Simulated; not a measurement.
HfSi in space group Pnma (No. 62; Hf on 4c, Si on 4c) is relaxed with plane-wave PAW PBE. What lattice parameters of the conventional cell result?

a = 6.896 Å, b = 3.795 Å, c = 5.249 Å.

Give the free coordinates with the occupied sites.

In one choice of origin and axes:

```tsv
atom	site	symmetry	x	y	z
Hf	4c	.m.	0.1756	0.2500	0.1263
Si	4c	.m.	0.0433	0.2500	0.6401
```

Is it a metal or does it have a gap at this level?

No gap at this level.

The first step of the workflow began from a Materials Project structure, measured or hypothetical; the Crystallography Open Database files this formula in space group No. 62, but the cells were not matched. Whether it is the stable phase at ambient conditions was not checked. Symmetry was held in the PBE relaxation; whether a distortion lowers the energy is not shown. The run is not spin-polarised. Scalar-relativistic: spin–orbit coupling is off unless named, which matters more the heavier the elements.

Potentials: the earlier of the program's two PAW sets.
